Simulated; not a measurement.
Consider the following.

CdTe:
```
CdTe
1.0
    4.67495     0.00000     0.00000
   -2.33748     4.04863     0.00000
    0.00000     0.00000     7.66502
Cd Te
2 2
Direct
  0.33333   0.66667   0.00023
  0.66667   0.33333   0.50023
  0.33333   0.66667   0.37477
  0.66667   0.33333   0.87477
```

This is the PBE-relaxed structure. Cartesian axes are those of the cell as given.

Q: All from DFT-PBE with PAW potentials, unless another level is named. Give the formation energy from the elements (no fitted shifts).

A: -0.46 eV/atom.

Q: And the band gap?

A: 0.62 eV (direct).

Q: Next, the hole effective mass, band 2 of 2 at the edge?

A: 0.059 along x, 1.3 along z (mₑ).

Q: Give the electron effective mass.

A: 0.054, 0.058, 0.058 mₑ (principal values).

Q: And the weight of the conduction-edge state by species (Voronoi cells)?

A: Cd 67 %, Te 33 %.

Space group P6_3mc (wurtzite). The first step of the workflow began from a Materials Project structure, measured or hypothetical; the Crystallography Open Database copy checked does not list it. It is not the phase usual at ambient conditions (space group No. 216). The cell was relaxed with PBE under the symmetry of its start; whether a distortion lowers the energy is not shown. The references are the lowest solids computed at this level, not always the standard phases. Spin–orbit coupling is left out wherever it is not named.

Potentials: the later of the program's two PAW sets.
